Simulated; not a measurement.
## GaS2 and its competing phases

The calculation used DFT PBE, scalar-relativistic, plane waves, PAW. Settings: cutoff 420 eV, Γ-centred meshes spaced at most about 0.3 Å⁻¹, and about 0.25 Å⁻¹ or finer for metals (2π included), Gaussian smearing. No spin polarisation.

Energies over the elements count from the elements' standard structures at the same level, with no fitted energy shifts.

Temperature and zero-point effects are left out. In GaS2 P4/mmm an odd number of electrons in the primitive cell allows no gap without spin; a larger cell or a magnetic state could open one. The reference form of S is held partly by dispersion forces, which this level lacks.

The competitors are the elements and 2 reference phases of this chemical system (from databases or known types: Ga2S3, GaS), relaxed at the same level; other known phases may be missing.

The candidate was reached from: Hg2Rh type (P4/mmm).

```cif
data_structure
_symmetry_space_group_name_H-M 'P4/mmm'
_symmetry_Int_Tables_number 123
_cell_length_a 4.0481
_cell_length_b 4.0481
_cell_length_c 3.5147
_cell_angle_alpha 90.000
_cell_angle_beta 90.000
_cell_angle_gamma 90.000
_cell_volume 57.59
loop_
_atom_site_label
_atom_site_type_symbol
_atom_site_symmetry_multiplicity
_atom_site_Wyckoff_symbol
_atom_site_fract_x
_atom_site_fract_y
_atom_site_fract_z
_atom_site_occupancy
Ga1 Ga 1 a 0.00000 0.00000 0.00000 1
S1 S 2 e 0.50000 0.00000 0.50000 1
```

Task: Is it stable, and against what?

Result: Not stable. Its formation energy is 0.230 eV/atom. The lowest competing mixture at this composition is this:

```
phase  space group   source  share of atoms  ΔE_f (eV/atom)
    S            -  element          0.1667         -0.0011
Ga2S3   Cc (No. 9)      COD          0.8333          -0.671
```

The lowest database cell of S (-0.0011) lies slightly below the reference, hence the non-zero entry.

The mixture lies at -0.559 eV/atom, and the candidate lies 0.79 eV/atom above it. The candidate matches no cell in the subsets of the Crystallography Open Database and the Materials Project at hand. The margin is far too high for a likely synthesis.
